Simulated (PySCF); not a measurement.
# C5H9B (SMILES CB1C=CCC1): values from several kinds of calculation

**Molecular properties.** Dipole moment: 0.73 D (PBE/def2-TZVP, PySCF) [1]. Dipole moment: 0.67 D (ωB97X/def2-TZVP, PySCF) [1]. Highest occupied level: -6.53 eV (PBE/def2-TZVP, PySCF) [1]. Highest occupied level: -9.88 eV (ωB97X/def2-TZVP, PySCF) [1]. Mean static polarisability: 73.9 bohr³ (PBE/def2-TZVP, PySCF) [1]. Mean static polarisability: 70.4 bohr³ (ωB97X/def2-TZVP, PySCF) [1]. Orbital gap: 4.57 eV (PBE/def2-TZVP, PySCF) [1]. Orbital gap: 11.08 eV (ωB97X/def2-TZVP, PySCF) [1].

[1] gas phase, geometry B3LYP-D3(BJ)/def2-SVP.

Read each number with its level of theory.
